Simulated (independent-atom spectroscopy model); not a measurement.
Simulated without chemical shifts from Dirac-Slater cross sections, dipole angular factors and TPP-2M paths; analyser transmission is flat. The TPP-2M gap parameter is set to 0, which shortens the paths if the solid is an insulator. Listed are full shells bound by more than 14 eV, with kinetic energy above 150 eV and area above 1 % of the strongest (a doublet is listed only if both partners pass the cuts on binding and kinetic energy, and then whole if its stronger partner passes 1 %); Auger lines and the 2s levels of N, O and F are left out, and shallow levels are bands in real solids. Conditions: photon energy 1486.7 eV, 45° between source and analyser; density 5.635 g/cm³.

Q: Every element of the compound shows at least one peak. Which elements are present, and in what ratio?

```
binding energy (eV)  relative intensity
               14.8                 2.5
               17.0                 1.3
               29.2                11.6
               29.8                 7.9
               30.3                 1.3
               89.9                22.1
               92.6                15.3
              120.8                29.0
              124.9                15.1
              178.6                15.7
              180.1                13.5
              192.0                 7.6
              253.5                 6.0
              780.5               100.0
              795.7                68.3
             1063.0                31.6
             1137.0                12.9
             1217.0                94.8
             1248.1                45.6
             1293.0                 5.7
```

In this model the signal per atom, relative to the largest, is 1.00 for the peak at 780.5, 0.474 for the peak at 1217.0.

A: BaGe₂. Assignments: 14.8 Ba 5p3/2, 17.0 Ba 5p1/2, 29.2 Ge 3d5/2, 29.8 Ge 3d3/2, 30.3 Ba 5s, 89.9 Ba 4d5/2, 92.6 Ba 4d3/2, 120.8 Ge 3p3/2, 124.9 Ge 3p1/2, 178.6 Ba 4p3/2, 180.1 Ge 3s, 192.0 Ba 4p1/2, 253.5 Ba 4s, 780.5 Ba 3d5/2, 795.7 Ba 3d3/2, 1063.0 Ba 3p3/2, 1137.0 Ba 3p1/2, 1217.0 Ge 2p3/2, 1248.1 Ge 2p1/2, 1293.0 Ba 3s. Intensity over signal per atom gives Ba 100.0/1.00 ≈ 100, Ge 94.8/0.474 ≈ 200, in the ratio 1 : 2.
